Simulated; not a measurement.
Settings compared: HfSN

input.yaml:

```yaml
crystal:
  lattice:
    - [3.38195, 0.0, 0.0]
    - [0.0, 3.38195, 0.0]
    - [0.0, 0.0, 7.686249]
  atoms:
    - { symbol: "N", position: [0.0, 0.0, 0.0] }
    - { symbol: "N", position: [0.5, 0.5, 0.0] }
    - { symbol: S, position: [0.0, 0.5, 0.615] }
    - { symbol: S, position: [0.5, 0.0, 0.385] }
    - { symbol: Hf, position: [0.0, 0.5, 0.269] }
    - { symbol: Hf, position: [0.5, 0.0, 0.731] }
  symmetry: { tolerance: 0.0003 }
kpoints:
  mp_grid: { grid: [5, 5, 3], shift: [0, 0, 0] }
magnetization:
  spin_polarized: false
scf:
  occupations: { method: methfessel_paxton, width: 0.0329 }
hamiltonian:
  pseudopotentials: { kind: paw }
  xc: r2scan
basis:
  ecutwfc: 500
output:
  forces: true
  stress: true
  eigenvalues: true
```

Launch command:

```bash
dft run input.yaml --threads 1 --pin off --max-ram 2560MiB --backend cpu --events-out ev --progress --plain --runs-dir out
```

Origin of the cell: a known structure type with other elements, at an estimated volume, so it need not be a known compound.

Output of this run (shortened):

```
SCF iter   1: F=—  HF=-34049.406468 eV  Δρ=1.26e-2  dr2=2.28e-1  dr2_τ=1.28e-1
SCF iter   2: F=—  HF=-34049.493670 eV  S|Δr|=    0.00e0  Δρ=1.36e-2  dr2=3.68e-1  dr2_τ=2.72e-2  defer=27
SCF iter   3: F=—  HF=-34049.495156 eV  S|Δr|=    0.00e0  Δρ=8.62e-3  dr2=1.69e-1  dr2_τ=7.41e-3  defer=27
SCF iter   4: F=—  HF=-34049.485410 eV  S|Δr|=    0.00e0  Δρ=6.55e-3  dr2=1.06e-1  dr2_τ=7.27e-4  defer=14
SCF iter   5: F=—  HF=-34049.486264 eV  S|Δr|=    0.00e0  Δρ=6.92e-3  dr2=1.25e-1  dr2_τ=4.79e-3  defer=18
[… 2 lines left out …]
SCF iter   8: F=—  HF=-34049.482224 eV  S|Δr|=    0.00e0  Δρ=1.73e-4  dr2=6.10e-5  dr2_τ=6.02e-7  defer=22
SCF iter   9: F=—  HF=-34049.482235 eV  S|Δr|=    0.00e0  Δρ=3.09e-4  dr2=2.64e-4  dr2_τ=7.61e-6  defer=22
SCF iter  10: F=—  HF=-34049.482228 eV  S|Δr|=    0.00e0  Δρ=7.68e-5  dr2=1.71e-5  dr2_τ=2.86e-7  defer=22
SCF iter  11: F=—  HF=-34049.482228 eV  S|Δr|=    0.00e0  Δρ=7.44e-6  dr2=1.20e-7  dr2_τ=5.89e-9  defer=22
SCF iter  12: F=-34049.482228 eV  HF=-34049.482228 eV  S|Δr|=    0.00e0  Δρ=1.54e-6  dr2=1.94e-9  dr2_τ=1.39e-10
SCF 1 converged in 12 iterations: F = -34049.482228 eV  dr2 = 1.94e-9
SCF converged after 12 iterations
Stability not checked: this state was not tested for a lower state beside it, because cold or Methfessel-Paxton smearing, or corrected tetrahedra, fill the levels in a way that the test cannot read (fill_not_monotonic; […]
Free energy (F): -34049.482228 eV
Harris-Foulkes:  -34049.482228 eV  (|F-HF|=5.51e-9)
Internal energy: -34049.479942 eV  (E = F + TS)
E sigma→0 (E₀):  -34049.481656 eV
Entropy (-TS):   -0.002286 eV (-0.381 meV/atom)
Fermi energy:    15.872941 eV
--- Per-component energies (eV) ---
  E_band       = -105.844020
  E_kinetic    = 1301.067199
  E_local      = -12289.859379  (includes V_loc(G=0)·N_el)
  E_nonlocal   = -2350.170139
  E_hartree    = 5658.592426
  E_xc         = -865.389584
  E_vxc        = -938.838563  (∫ρ·V_xc dr)
  E_paw        = -15373.164798  (= ΣΔE_a)
  E_vpaw       = 2807.695123  (= ΣTr[D̂ρ^β])
  E_aug_tail   = 0.000027  (compensation charges beyond the density's cutoff)
  E_vtau       = 47.081656  (kinetic-family band-sum trace: ∫τ·v_τ [+ j·A + Jᵃ·Aᵃ] dr)
  E_ewald      = -10130.920074
  E_core_change = 0.364381  (= ΣΔE_core)
  E_smearing   = -0.002286  (= −TS)
  Σ components = -34049.482228   (vs F -34049.482228, Δ=0.00e0)
--- Forces (eV/Å), atoms counted from 1 ---
  atom   1  N     -0.000000     0.000000    -0.000000
  atom   2  N      0.000000     0.000000    -0.000000
  atom   3  S      0.000000     0.000000     0.806503
  atom   4  S      0.000000     0.000000    -0.806503
  atom   5  Hf     0.000000     0.000000    -6.001709
  atom   6  Hf     0.000000     0.000000     6.001709
  max |Σ_I F_I| component: 0.00e0 eV/Å
--- Stress (GPa, compression-positive) ---
        4.135058       0.000000       0.000000
        0.000000       4.135058       0.000000
        0.000000       0.000000     -34.606276
  P = ⅓ Tr σ = -8.7787 GPa (-87.787 kbar)
```

The same input was run again with these changes:

1. `kpoints.mp_grid.grid` [5, 5, 3] → [6, 6, 4]
2. `kpoints.mp_grid.grid` [5, 5, 3] → [8, 8, 4]
3. `scf.initial_density.chi_scale` default → 0.3; `kpoints.mp_grid.grid` [5, 5, 3] → [8, 8, 4]; `scf.lower_state_search` default → standard
4. `total_charge` default → -6; `scf.max_iter` default → 100

| run | end | SCF iterations | P (GPa) | max force component (eV/Å) | gap on mesh (eV) | moment (μB) | ΔE(σ→0) (meV/atom) |
| --- | --- | --- | --- | --- | --- | --- | --- |
| base | converged | 12 | -8.78 | 6.002 | none | – | 0 |
| 1 | converged | 8 | -9.17 | 6.192 | none | – | -8.59 |
| 2 | converged | 9 | -9.12 | 5.959 | none | – | -6.85 |
| 3 | converged | 11 | -9.12 | 5.959 | none | – | -6.85 |
| 4 | converged | 15 | – | 3.629 | none | – | – |

Energies are compared only where functional, datasets, charge and starting cell are the same.

Not properties of the system: run 4 (a charge that the system can't hold).

Caveats of the base run: no moments, though an odd count or open d shells may carry them; no spin-orbit coupling, though heavy elements are present; the given cell is far from equilibrium, with atoms too close or a volume far off; the k mesh is coarse if the cell is a metal.

Run 4: charged cell with a uniform background, whose pressure depends on convention.

The base run took 7.8 s on 1 thread of Intel(R) Xeon(R) Platinum 8375C CPU @ 2.90GHz (Ice Lake), on a shared host, peak memory 0.6 GiB, from the program's own first density.
